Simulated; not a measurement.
TiO (rock salt, Fm-3m), a = 4.224 Å, b = 4.224 Å, c = 4.224 Å, α = 90.00°, β = 90.00°, γ = 90.00°; the cell used has 2 atoms.

Relaxed with PBEsol.

Decompose the optical modes at the zone centre into irreducible representations, and say which are infrared and Raman allowed.

Point group m-3m: Γ_opt = T1u. Infrared: T1u. Raman: none.

Assign frequencies (DFPT, the unnamed program at the PBEsol level (PAW)).

T1u 411 cm⁻¹.

The workflow started from an entry of the Crystallography Open Database (COD), which files this formula under 2 space groups. Whether it is the stable phase at ambient conditions was not checked. Symmetry was held in the PBEsol relaxation; of distortions, only those at the zone centre were tested. The run is not spin-polarised. Without spin polarisation and U, an open-shell compound can come out a false metal. As this level gives no gap, phonon frequencies hold no LO–TO term and depend on the k-mesh and smearing (Fermi–Dirac, 0.1 eV here).

Potentials: the later of the program's two PAW sets.
